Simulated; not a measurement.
The relaxed structure here is a generated cell of Cd: the first start was made by placing the elements on the sites of a structure type, and the end was not matched to a known phase here, so it may be hypothetical. Known forms of Cd include space group No. 194.

A relaxed structure of Cd. Space group Ibam (No. 72). All values below come from PBE (plane waves to 420 eV, PAW, scalar-relativistic).

```xyz
6
Lattice="-2.7063 4.5256 2.8972 2.7063 -4.5256 2.8972 2.7063 4.5256 -2.8972" Properties=species:S:1:pos:R:3 pbc="T T T"
Cd     0.0000     0.0000     4.3458
Cd     0.0000     0.0000     1.4486
Cd     3.1294     1.5243     0.0000
Cd     2.2832     1.5243     2.8972
Cd     0.4231     3.0013     0.0000
Cd    -0.4231     3.0013     2.8972
```

```yaml
volume_per_atom: 23.66 Å³
density: 7.89 g/cm³
band_gap: zero (metallic)
Density of states at the Fermi level: about 0.35 states/eV/atom (0.05 eV Fermi–Dirac broadening, 12×12×12 k-mesh)
shortest_distances: Cd–Cd 2.90 Å
k-mesh: 12×12×12
```

Band energies at high-symmetry points (eV from the Fermi level; labels of this space group; no spin-orbit coupling), from −5 eV up to 3.3 eV:

```
point                                                                energies
-----  ----------------------------------------------------------------------
Γ      -1.60 -1.04 -0.84 -0.50 -0.46 -0.15 0.21 0.41 0.51 0.76 2.28 2.73 3.14
X                                                     -2.96 -2.77 -2.31 -2.05
F0                             -2.51 -2.11 1.51 1.56 1.96 2.00 2.13 2.99 3.04
Σ0                             -2.51 -2.11 1.51 1.56 1.96 2.00 2.13 2.99 3.04
Λ0                             -1.76 -1.74 0.63 1.48 1.73 2.67 2.82 3.02 3.09
G0                             -1.76 -1.74 0.63 1.48 1.73 2.67 2.82 3.02 3.09
R                                 -3.30 -3.30 -3.10 -3.10 2.61 2.61 3.26 3.26
W                                         -4.69 -4.69 -0.71 -0.71 -0.43 -0.43
```

No spin polarisation in the result.

The run could not lose the symmetry of its start: the end is stationary, and may be a saddle point rather than a minimum.

It was reached from a disturbed copy of a P6/mmm (No. 191) cell, against which it lies -0.01 eV/atom.
